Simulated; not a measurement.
Input file for the program:

Input:
```yaml
crystal:
  lattice:
    - [4.4329788156, 0.0, 0.0]
    - [-2.2164894078, 3.8390722688, 0.0]
    - [0.0, 0.0, 6.9226385658]
  atoms:
    - { symbol: Ca, position: [0.0, 0.0, 0.0] }
    - { symbol: I, position: [0.3333333333, 0.6666666667, 0.257447284] }
    - { symbol: I, position: [0.6666666667, 0.3333333333, 0.742552716] }
kpoints:
  mp_grid: { grid: [6, 6, 4] }
hamiltonian:
  xc: pbe
  dispersion: d3bj
  pseudopotentials: { kind: paw }
scf:
  occupations: { method: fixed }
phonons:
  method: dfpt
  response_accuracy: low
  qmesh: [3, 3, 2]
  interpolated_qmesh: [14, 14, 8]
  dielectric: true
  rigid_motions: translations
  temperatures: { t_max: 1000, t_step: 50 }
  qpath:
    path:
      - [[0.0, 0.0, 0.0], [0.5, 0.0, 0.0], [0.3333333333, 0.3333333333, 0.0], [0.0, 0.0, 0.0], [0.0, 0.0, 0.5], [0.5, 0.0, 0.5], [0.3333333333, 0.3333333333, 0.5], [0.0, 0.0, 0.5]]  # Γ-M-K-Γ-A-L-H-A
      - [[0.5, 0.0, 0.5], [0.5, 0.0, 0.0]]  # L-M
      - [[0.3333333333, 0.3333333333, 0.5], [0.3333333333, 0.3333333333, 0.0]]  # H-K
    npoints: 9
```

Output (shortened):

```
WARN phonons: the dynamical matrix that this run interpolates holds no multipole term above the dipole-dipole one, and a site of this crystal is no centre of …
Pseudopotential: Ca, paw, valence charge 10
Pseudopotential: I, paw, valence charge 17
Functional definition: PBE
Crystal: 3 atoms, lattice volume = 117.813 Å³
Basis set: ecut = 420 eV, 2321 PW (Γ), exchange–correlation on 60×60×96 points (8 copies of the dense FFT grid, shifted against one another)
Bands: 27, of which v1, the nominal top of the filled ones, is band 22 counted from 1 (21 counted from 0)
Symmetry: 12 space group operations
k-points: 47 of 144 (irreducible under 2 space group operations, time reversal used)
SCF iter   1: F=—  HF=-16848.453955 eV  |F-HF|=—  |Δ(HF+E_count)|=         —  Δρ=4.39e-4  dr2=1.54e-4  ethr=1.77e-3  ⟨swp⟩=6.8  Hψ=5701  notcnv=0  defer=126
preconditioner: auto → Resta (q_TF=auto, 2.315 Å⁻¹)
SCF iter   2: F=—  HF=-16848.454093 eV  |F-HF|=—  |Δ(HF+E_count)|=   1.38e-4  Δρ=2.68e-4  dr2=9.68e-5  ethr=3.49e-7  ⟨swp⟩=3.7  Hψ=3242  notcnv=0  defer=142
SCF iter   3: F=—  HF=-16848.454183 eV  |F-HF|=—  |Δ(HF+E_count)|=   9.01e-5  Δρ=1.09e-4  dr2=1.16e-5  ethr=2.20e-7  ⟨swp⟩=2.0  Hψ=1697  notcnv=0  defer=136
SCF iter   4: F=—  HF=-16848.454211 eV  |F-HF|=—  |Δ(HF+E_count)|=   2.85e-5  Δρ=3.46e-5  dr2=1.48e-6  ethr=2.64e-8  ⟨swp⟩=3.0  Hψ=2403  notcnv=0  defer=131
SCF iter   5: F=—  HF=-16848.454212 eV  |F-HF|=—  |Δ(HF+E_count)|=   8.55e-7  Δρ=1.82e-5  dr2=9.31e-7  ethr=3.36e-9  ⟨swp⟩=3.0  Hψ=2331  notcnv=0  defer=127
SCF iter   6: F=—  HF=-16848.454212 eV  |F-HF|=—  |Δ(HF+E_count)|=   8.68e-8  Δρ=4.92e-6  dr2=6.18e-8  ethr=2.12e-9  ⟨swp⟩=2.0  Hψ=1504  notcnv=0  defer=127
SCF iter   7: F=—  HF=-16848.454212 eV  |F-HF|=—  |Δ(HF+E_count)|=   5.62e-9  Δρ=9.99e-7  dr2=1.86e-9  ethr=1.41e-10  ⟨swp⟩=2.0  Hψ=1518  notcnv=0  defer=127
SCF iter   8: F=—  HF=-16848.454212 eV  |F-HF|=—  |Δ(HF+E_count)|=  1.06e-10  Δρ=3.38e-7  dr2=2.03e-10  ethr=4.22e-12  ⟨swp⟩=3.0  Hψ=2360  notcnv=0  defer=127
SCF iter   9: F=-16848.454212 eV  HF=-16848.454212 eV  |F-HF|=1.09e-11  |Δ(HF+E_count)|=  1.46e-11  Δρ=5.46e-8  dr2=4.12e-12  ethr=1.00e-12  ⟨swp⟩=17.4  Hψ=9751  notcnv=0
SCF 1 converged in 9 iterations: F = -16848.454212 eV  dr2 = 4.12e-12
DFPT response loops at Γ: preconditioner auto → Resta (q_TF=auto, 2.315 Å⁻¹)  ε∞=4.2 (no band partly filled) …
── the response to a field inside a basis, on 6×6×4 k-points: an SCF that follows is theirs, and a resumed run solves both again ──
Crystal: 3 atoms, lattice volume = 117.813 Å³
Bands: 23, of which v1, the nominal top of the filled ones, is band 22 counted from 1 (21 counted from 0)
k-points: 42 of 144 (irreducible under 4 space group operations)
SCF iter   1: F=—  HF=-16848.448676 eV  |F-HF|=—  |Δ(HF+E_count)|=         —  Δρ=6.54e-5  dr2=1.02e-6  ethr=1.00e-1
preconditioner: auto → Resta (q_TF=auto, 2.315 Å⁻¹)
SCF iter   2: F=—  HF=-16848.448680 eV  |F-HF|=—  |Δ(HF+E_count)|=   3.16e-6  Δρ=3.47e-5  dr2=3.17e-7  ethr=2.31e-9
SCF iter   3: F=-16848.448681 eV  HF=-16848.448681 eV  |F-HF|=1.99e-8  |Δ(HF+E_count)|=   1.40e-6  Δρ=3.36e-6  dr2=1.43e-8  ethr=7.20e-10
SCF 1 converged in 3 iterations: F = -16848.448681 eV  dr2 = 1.43e-8
DFPT response loops at Γ: preconditioner auto → Resta (q_TF=auto, 2.315 Å⁻¹)  ε∞=4.1 (no band partly filled) …
NSCF: frozen V_eff on 24 k-points
NSCF: frozen V_eff on 94 k-points
DFPT response loops at q = (0, 0, -0.5) (fractional): preconditioner auto → Resta (q_TF=auto, 2.315 Å⁻¹)  ε∞=4.2 (no band partly filled) …
NSCF: frozen V_eff on 168 k-points
DFPT response loops at q = (0, 0.3333333333333333, 0) (fractional): mixed as the last ones told, above
NSCF: frozen V_eff on 168 k-points
DFPT response loops at q = (0, 0.3333333333333333, -0.5) (fractional): mixed as the last ones told, above
NSCF: frozen V_eff on 156 k-points
DFPT response loops at q = (0.3333333333333333, 0.3333333333333333, 0) (fractional): mixed as the last ones told, above
NSCF: frozen V_eff on 156 k-points
DFPT response loops at q = (0.3333333333333333, 0.3333333333333333, -0.5) (fractional): mixed as the last ones told, above
SCF converged after 9 iterations
Free energy (F): -16848.454212 eV
Harris-Foulkes:  -16848.454212 eV  (|F-HF|=1.09e-11)
Internal energy: -16848.454212 eV  (E = F + TS)
E sigma→0 (E₀):  -16848.454212 eV
Fermi energy:    4.526073 eV
--- Per-component energies (eV) ---
  E_band       = -937.267307
  E_kinetic    = 655.897778
  E_local      = -4990.881226  (includes V_loc(G=0)·N_el)
  E_nonlocal   = -117.136770
  E_hartree    = 2421.792780
  E_xc         = -393.912123
  E_vxc        = -429.090163  (∫ρ·V_xc dr)
  E_paw        = -10491.986938  (= ΣΔE_a)
  E_vpaw       = -899.642545  (= ΣTr[D̂ρ^β])
  E_aug_tail   = -0.000036  (compensation charges beyond the density's cutoff)
  E_ewald      = -3931.337355
  E_disp       = -0.890321  (pairwise vdW)
  E_smearing   =  0.000000  (= −TS)
  E_closure    = 0.000000  (closes the sum)
  Σ components = -16848.454212   (vs F -16848.454212, Δ=0.00e0)
  [band-id]    e_kinetic+e_local+e_nonlocal+2·e_hartree+e_vxc+e_vpaw+e_augmentation_tail = -937.267404   (vs E_band -937.267307, Δ=-9.63e-5)
--- Band table (eV; the first three rows and the last of 47) ---
  k-point 0: bands = ["-38.9759", "-38.9759", "-38.9757", "-38.9757", "-38.9716", "-38.9716", "-38.9714", "-38.9714", "-38.9694", "-38.9693", "-35.3428", "-16.3723", "-16.3420", "-16.3420", "-7.0773", "-6.5395", "1.7325", "3.5264", "3.5264", "4.3084", …
  k-point 1: bands = ["-38.9759", "-38.9759", "-38.9757", "-38.9757", "-38.9716", "-38.9716", "-38.9714", "-38.9714", "-38.9694", "-38.9693", "-35.3428", "-16.3724", "-16.3419", "-16.3419", "-7.0096", "-6.6223", "2.0290", "3.5776", "3.5776", "3.9605", …
  k-point 2: bands = ["-38.9759", "-38.9759", "-38.9757", "-38.9757", "-38.9716", "-38.9716", "-38.9714", "-38.9714", "-38.9693", "-38.9693", "-35.3428", "-16.3724", "-16.3420", "-16.3420", "-6.8788", "-6.7680", "2.6278", "3.1444", "3.6426", "3.6426", …
  k-point 46: bands = ["-38.9760", "-38.9758", "-38.9757", "-38.9755", "-38.9716", "-38.9715", "-38.9715", "-38.9713", "-38.9692", "-38.9691", "-35.3404", "-16.3814", "-16.3591", "-16.3565", "-6.6109", "-6.5581", "2.0938", "2.3475", "3.0281", "3.3516", …
--- Phonons (Γ-DFPT): 4 representative perturbations + reference, on 47 of 144 k-points (Σ response iterations 12) ---
  ASR residual: 2.730e-4 → 0.000e0 eV/Å²; symmetrization residual: 6.135e-5 eV/Å²
  pairwise dispersion correction: d3bj (s6 = 1.0, s8 = 0.7875, a1 = 0.4289, a2_bohr = 4.4407), with the weights of each atom's references fixed at the …
  ASR residual per site (eV/Å²): 2.73e-4 1.60e-4 1.60e-4
  Γ frequencies (cm⁻¹): 0.00 0.00 0.00 70.69 70.69 97.30 157.19 157.19 207.76
  ε∞ (high-frequency dielectric tensor):
        3.979180     0.000000     0.000000
        0.000000     3.979180     0.000000
        0.000000     0.000000     3.711348
  ε⁰ (static dielectric tensor: ions relaxed, cell fixed):
        6.885328     0.000000     0.000000
        0.000000     6.885328     0.000000
        0.000000     0.000000     4.431752
  ε⁰ − ε∞ (ionic part):
        2.906148     0.000000     0.000000
        0.000000     2.906148     0.000000
        0.000000     0.000000     0.720404
  softest optical mode at Γ: 70.69 cm⁻¹; the repairs (sum rule, projections) moved no ω² at Γ by more than (2.37 cm⁻¹)²
  Born effective charges Z* (e; rows j = field, columns β = displacement):
    site 0:
         2.43944    0.00000    0.00000
         0.00000    2.43944    0.00000
         0.00000    0.00000    1.60532
    site 1:
        -1.21972    0.00000    0.00000
         0.00000   -1.21972    0.00000
         0.00000    0.00000   -0.80266
    site 2:
        -1.21972    0.00000    0.00000
         0.00000   -1.21972    0.00000
         0.00000    0.00000   -0.80266
  Z* charge neutrality: 2.667e-3 e pre-enforcement
  solved inside a basis spanned on kpoints, on 6×6×4 k-points, its susceptibility summed on 10×10×6: ε∞ is read to err by 9.6e-3, Z* by 1.9e-2 e (field_mesh …
  optical modes at Γ without the LO–TO term, one row a degenerate level:
      ω (cm⁻¹)  modes    IR ((D/Å)²/amu)
         70.69      2             0.0000
         97.30      1             0.0000
        157.19      2             7.9331
        207.76      1             1.7177
  optical modes at Γ + LO–TO along q̂ = [1.0000, 0.0000, 0.0000]:
      ω (cm⁻¹)  modes    IR ((D/Å)²/amu)
         70.69      2             0.0000
         97.30      1             0.0000
        157.19      1             3.9665
        206.77      1             3.9665
        207.76      1             1.7177
  optical modes at Γ + LO–TO along q̂ = [0.0000, 1.0000, 0.0000]:
      ω (cm⁻¹)  modes    IR ((D/Å)²/amu)
         70.69      2             0.0000
         97.30      1             0.0000
        157.19      1             3.9665
        206.77      1             3.9665
        207.76      1             1.7177
  optical modes at Γ + LO–TO along q̂ = [0.0000, 0.0000, 1.0000]:
      ω (cm⁻¹)  modes    IR ((D/Å)²/amu)
         70.69      2             0.0000
         97.30      1             0.0000
        157.19      2             7.9331
        227.03      1             1.7177
  non-analytic LO–TO correction: the dipole-dipole term of the run's Born effective charges and high-frequency dielectric tensor (where they are solved with …
--- Phonons (arbitrary-q DFPT): 6 irreducible q on the 3×3×2 mesh ---
  q = [0.0000, 0.0000, 0.0000] (star 1, of the zone-centre solve; hermiticity 2.17e-5, symmetrization 2.07e-6):  0.00  0.00 0.00 70.69 70.69 97.30 157.19 157.19 207.76
  q = [0.0000, 0.0000, -0.5000] (star 1, 4 solved perturbations in 142 linear systems a pass and spin channel, the states on 47 of 144 k-point pairs; hermiticity 2.62e-5, symmetrization 5.34e-6): 19.09 19.09 35.96 67.87 67.87 89.57 157.39 157.39 226.99
  q = [0.0000, 0.3333, 0.0000] (star 6, 6 solved perturbations on 84 of 144 k-point pairs; hermiticity 6.14e-5, symmetrization 3.78e-11): 35.46 40.83 65.06 68.75 80.84 90.33 158.98 167.34 213.23
  q = [0.0000, 0.3333, -0.5000] (star 6, 6 solved perturbations on 84 of 144 k-point pairs; hermiticity 7.28e-5, symmetrization 5.41e-11): 33.10 39.70 59.37 69.95 85.84 90.94 158.84 168.88 206.00
  q = [0.3333, 0.3333, 0.0000] (star 2, 4 solved perturbations in 224 linear systems a pass and spin channel, the states on 78 of 144 k-point pairs; hermiticity 1.45e-5, symmetrization 2.76e-6): 37.16 64.71 64.71 79.42 79.42 88.25 155.48 185.92 185.92
  q = [0.3333, 0.3333, -0.5000] (star 2, 4 solved perturbations in 224 linear systems a pass and spin channel, the states on 78 of 144 k-point pairs; hermiticity 2.48e-5, symmetrization 1.11e-6): 42.93 69.84 69.84 73.56 73.56 85.96 155.82 186.89 186.89
  sum rule: each row above includes the acoustic sum rule's correction from the zone centre's row sums; it moved no ω² by more than (1.36 cm⁻¹)²
  mesh force constants: q→R imaginary residual 1.35e-16; ASR residual 2.730e-4 → 0.000e0 eV/Å²; symmetrization residual 5.329e-15 eV/Å²
  interpolated dispersion: 85 rows × 9 modes
  density of states and harmonic sums: on the 14×14×8 q-mesh, interpolated from the force constants of a 3×3×2 supercell (with the dipole–dipole term)
  largest difference from the sums on the solved wave vectors: F 5.19e-2 eV, S 6.61e-5 and C_V 1.42e-5 eV/K
  zero-point energy: 0.056708 eV/cell   skipped modes (ω ≤ 0): 3   left out of the sums: 2.13e-4 of the cell's modes …
```

Cost: around 13 core-minutes (rough) on shared cores.

Space group P-3m1 (CdI2 type). The workflow started from a Materials Project entry (that database holds measured and hypothetical structures alike); the Crystallography Open Database files this formula in space group No. 164, but the cells were not matched. Whether it is the stable phase at ambient conditions was not checked. The PBE+D3(BJ) relaxation kept the symmetry of its start. Scalar-relativistic: spin–orbit coupling is off unless named, which matters more the heavier the elements.

Potentials: the later of the program's two PAW sets.

The program is a plane-wave DFT code.
